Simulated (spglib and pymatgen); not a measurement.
```cif
data_Hg3Te3
_chemical_formula_sum 'Hg3 Te3'
_space_group_name_H-M_alt 'P3221'
_space_group_IT_number 154
_space_group_name_Hall 'P 32 2"'
_cell_length_a 4.66293
_cell_length_b 4.66293
_cell_length_c 10.40800
_cell_angle_alpha 90.000
_cell_angle_beta 90.000
_cell_angle_gamma 120.000
loop_
_atom_site_label
_atom_site_type_symbol
_atom_site_symmetry_multiplicity
_atom_site_Wyckoff_symbol
_atom_site_fract_x
_atom_site_fract_y
_atom_site_fract_z
_atom_site_occupancy
Hg1 Hg 3 a 0.68832 0.68832 0.00000 1
Te1 Te 3 b 0.51372 0.51372 0.50000 1
```

Question: Decompose the zone-centre vibrations into irreducible representations and say which are IR or Raman active.

Answer: Point group 32, 6 atoms in the primitive cell, 18 modes. Γ = 2A1 + 4A2 + 6E. Acoustic: A2 + E. IR active: 3A2 + 5E. Raman active: 2A1 + 5E. Silent: none. (Labels as in phonopy's character tables, standard setting.)

The structure is the DFT-relaxed one (GGA, GGA+U or r2SCAN) of Materials Project entry mp-1071269. (spglib and pymatgen; tolerance 0.01 Å.)
